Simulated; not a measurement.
Total density of states per atom from plane-wave PAW PBE, in 0.25 eV bins, energy from the valence-band maximum:

```
E (eV) | states/eV/atom
    -7.85 |  0.00
    -7.60 |  0.00
    -7.35 |  0.00
    -7.10 |  0.00
    -6.85 |  0.00
    -6.60 |  0.00
    -6.35 |  0.00
    -6.10 |  0.00
    -5.85 |  0.00
    -5.60 |  0.00
    -5.35 |  0.00
    -5.10 |  0.00
    -4.85 |  0.00
    -4.60 | ### 0.13
    -4.35 | ####### 0.29
    -4.10 | ############ 0.48
    -3.85 | ############################## 1.17
    -3.60 | ###################### 0.85
    -3.35 | ######## 0.32
    -3.10 | ######## 0.33
    -2.85 | ############ 0.45
    -2.60 | ############ 0.48
    -2.35 | ############# 0.50
    -2.10 | ############### 0.57
    -1.85 | ################## 0.72
    -1.60 | ######################### 0.97
    -1.35 | ########################## 1.00
    -1.10 | ########################## 1.01
    -0.85 | ########################### 1.03
    -0.60 | ######################### 0.95
    -0.35 | ############## 0.53
    -0.10 | ###### 0.22
     0.15 |  0.00
     0.40 |  0.00
     0.65 |  0.00
     0.90 |  0.00
     1.15 |  0.00
     1.40 |  0.00
     1.65 |  0.00
     1.90 |  0.00
     2.15 |  0.00
     2.40 |  0.00
     2.65 |  0.00
     2.90 | # 0.02
     3.15 | # 0.06
     3.40 | ## 0.09
     3.65 | ### 0.12
     3.90 | #### 0.17
     4.15 | ##### 0.21
     4.40 | ####### 0.27
     4.65 | ########### 0.41
     4.90 | ################# 0.66
     5.15 | ########################## 1.00
     5.40 | ###################### 0.87
     5.65 | ########### 0.42
     5.90 | ######## 0.32
     6.15 | ########### 0.42
     6.40 | ###################### 0.86
     6.65 | ################### 0.75
     6.90 | ################ 0.62
     7.15 | ################# 0.65
     7.40 | ################### 0.73
     7.65 | ##################### 0.83
```

Which of these materials gives this?
(A) MgH2, rutile
(B) MgS, rock salt
(C) TaAs, I4_1md (Ta on 4a, As on 4a)
(D) HfC, rock salt

B, MgS, rock salt. Top 1 eV of the valence band: S 3p 97 %. Bottom 1 eV of the conduction band: Mg 3s 75 %, S 3p 7 %, outside the projected shells 14 %. Projections are on Löwdin-orthogonalised atomic valence shells; empty p or d shells of many metals are not among them.

Space group Fm-3m (rock salt). Symmetry was held in the PBE relaxation; phonons on a q-mesh show no instability. The volume moved by -28 % from the start of the relaxation.

Potentials: the later of the program's two PAW sets.
